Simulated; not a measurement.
Ge3H:
```yaml
crystal:
  lattice:
    - [3.99794, 0.00000, 0.00000]
    - [-1.99897, 3.46232, 0.00000]
    - [0.00000, 0.00000, 47.00000]
  atoms:
    - { symbol: Ge, position: [0.00000, 0.00000, 0.42277] }
    - { symbol: Ge, position: [0.33333, 0.66667, 0.43940] }
    - { symbol: Ge, position: [0.33333, 0.66667, 0.49131] }
    - { symbol: Ge, position: [0.66667, 0.33333, 0.50869] }
    - { symbol: Ge, position: [0.66667, 0.33333, 0.56060] }
    - { symbol: Ge, position: [0.00000, 0.00000, 0.57723] }
    - { symbol: H, position: [0.00000, 0.00000, 0.39000] }
    - { symbol: H, position: [0.00000, 0.00000, 0.61000] }
```
The layer is periodic in x and y and isolated along z.

Relaxed with r²SCAN+D4.

Q: All from r²SCAN+D4 (plane waves, PAW), unless another level is named. Give the HSE06 gap on the r²SCAN+D4 cell.

A: 1.20 eV.

Q: What about the ionisation potential (Kohn–Sham)?

A: 4.56 eV.

Q: What about the band gap?

A: 0.83 eV (direct).

Space group P-3m1 (diamond (111) sheet of 3 bilayers). The layer was typed in or built on a layer type; whether it exists free-standing was not checked. Symmetry was held in the r²SCAN+D4 relaxation; its stability against distortions is not shown here. Spin–orbit coupling is left out wherever it is not named.

Potentials: the later of the program's two PAW sets.
